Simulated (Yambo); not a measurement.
Yambo run on HgSe (space group P3_221, No. 154). The wavefunctions are PBE (stringent potentials; Quantum ESPRESSO, PseudoDojo norm-conserving, 104 Ry, scalar-relativistic) ones on a 3×3×1 mesh (66 occupied bands); a = b = 4.275 Å, c = 9.782 Å, α = β = 90.00°, γ = 120.00°.

Yambo input:

```
rim_cut
HF_and_locXC
RandQpts= 1000000
RandGvec= 1 Ry
EXXRLvcs= 104 Ry
VXCRLvcs= 416 Ry
% QPkrange
 1 | 1 | 66 | 67 |
 3 | 3 | 66 | 67 |
%
```

k points by index: 1 = Γ, 3 = K.

Table of the .hf output:

```
#    K-point    Band    Eo [eV]    Ehf [eV]    Vxc [eV]    Vnlxc [eV]
#
    1    66    0.000000    -2.339451    -15.72386    -18.06331
    1    67    0.709162    3.209901    -15.62781    -13.12707
    3    66    -0.833376    -3.207294    -14.99595    -17.36987
    3    67    1.637668    5.382528    -13.03519    -9.290328
```
Exchange alone, without screening.

Spin-orbit coupling is not included.

Geometry relaxed with PBE+D3(BJ).

This is not the ordinary phase of the substance; no match was found in the copy of COD used, and its stability was not checked.
